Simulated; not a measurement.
Ta$_{4}$GaSe$_{8}$:
```
CELL_PARAMETERS angstrom
      0.00000     5.16818     5.16818
      5.16818     0.00000     5.16818
      5.16818     5.16818     0.00000
ATOMIC_POSITIONS crystal
  Ta 0.69229 0.10257 0.10257
  Ta 0.10257 0.10257 0.10257
  Ta 0.10257 0.10257 0.69229
  Ta 0.10257 0.69229 0.10257
  Ga 0.50000 0.50000 0.50000
  Se 0.40999 0.86334 0.86334
  Se 0.86334 0.86334 0.86334
  Se 0.86334 0.86334 0.40999
  Se 0.86334 0.40999 0.86334
  Se 0.90766 0.36411 0.36411
  Se 0.36411 0.36411 0.36411
  Se 0.36411 0.36411 0.90766
  Se 0.36411 0.90766 0.36411
```

Relaxed with PBEsol. Special points in fractions of this cell's reciprocal vectors: Γ (0.000, 0.000, 0.000); X (0.500, 0.000, 0.500); U (0.625, 0.250, 0.625); K (0.375, 0.375, 0.750); L (0.500, 0.500, 0.500); W (0.500, 0.250, 0.750).

**Question.** List the band energies nearest the Fermi level at these points for the unnamed program at the PBEsol level (PAW).

**Answer.** In eV from the Fermi level; about four levels below and three above (degenerate sets whole), none deeper than 8.9 eV; points with the same levels are listed once.

```
k                          below           above
-  -----------------------------  --------------
Γ  -1.37 -1.37 -1.37 -1.26 -1.26  0.09 0.09 0.09
X        -1.75 -0.64 -0.58 -0.33  0.39 0.39 1.44
U        -1.46 -0.71 -0.63 -0.11  0.28 0.30 1.48
L  -1.93 -1.93 -1.80 -0.83 -0.83  0.05 0.24 0.24
W        -1.29 -0.76 -0.59 -0.04  0.16 0.33 1.66
```

Space group F-43m. The first step of the workflow began from a Materials Project structure, measured or hypothetical; the Crystallography Open Database files this formula in space group No. 216, but the cells were not matched. Its standing as an ambient phase is unchecked. The PBEsol relaxation kept the symmetry of its start; its stability against distortions is not shown here. No spin polarisation was allowed. With an odd number of electrons in the cell and no spin polarisation, the count alone makes it a metal in this calculation. The real compound is a Mott insulator at ambient pressure: its gap comes from correlation within the Ta$_{4}$ clusters, which these bands leave out. Scalar-relativistic: spin–orbit coupling is off unless named, which matters more the heavier the elements.

Potentials: the earlier of the program's two PAW sets. The files were generated under PBE; for other functionals the program regenerates the frozen cores, and for LDA and PBEsol the local potential too.
